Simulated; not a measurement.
VBiO4 (I4_1/a), relaxed with HSE06 (plane waves, PAW): a = 5.1095 Å, b = 5.1095 Å, c = 11.6327 Å, α = 90.00°, β = 90.00°, γ = 90.00°.

| Property | Result |
|---|---|
| gap (eV) | 3.41 |

The same phase is relaxed and computed with r²SCAN in the same code. What are the cell and these values now?

a = 5.1216 Å, b = 5.1216 Å, c = 11.6217 Å, α = 90.00°, β = 90.00°, γ = 90.00°.

gap (eV): 2.42

Began spin-polarised and lost the moments: VBiO4, I4_1/a (Bi on 4a, V on 4b, O on 16f) with HSE06; VBiO4, I4_1/a (Bi on 4a, V on 4b, O on 16f) with r²SCAN. All cells were relaxed under the symmetry of their starts (and spin orders); stability against distortions was not tested throughout. Spin–orbit coupling is left out wherever it is not named.

Potentials: the later of the program's two PAW sets.

The program is a plane-wave DFT code.
